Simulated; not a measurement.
Phonons of a relaxed structure of W by density-functional perturbation theory (low response-accuracy setting, no LO–TO term) at Γ and zone-boundary points with q components 0 or ½ of the primitive reciprocal vectors. Calculation: r2SCAN (plane waves to 500 eV, PAW, scalar-relativistic). Γ-centred k-mesh 16×16×16, Fermi–Dirac smearing 0.05 eV. The values are rounded to 5 cm⁻¹; in metals and narrow-gap cells they move by 10 % and more with mesh and smearing.

```xyz
1
Lattice="-1.5844 1.5844 1.5844 1.5844 -1.5844 1.5844 1.5844 1.5844 -1.5844" Properties=species:S:1:pos:R:3 pbc="T T T"
W      0.0000     0.0000     0.0000
```

Space group Im-3m (No. 229), bcc (W type).

```csv
q,wavenumbers (cm⁻¹; i marks imaginary)
Γ,0 (×3)
"N (½, 0, 0)","135, 155, 225"
"H (½, ½, ½)",185 (×3)
```

**Question.** What do these wavenumbers say about the structure?

**Answer.** No instability shows at these points (nothing beyond 15i cm⁻¹, the threshold used here). Other wavevectors were not sampled, so this does not prove stability.

No spin polarisation in the result.
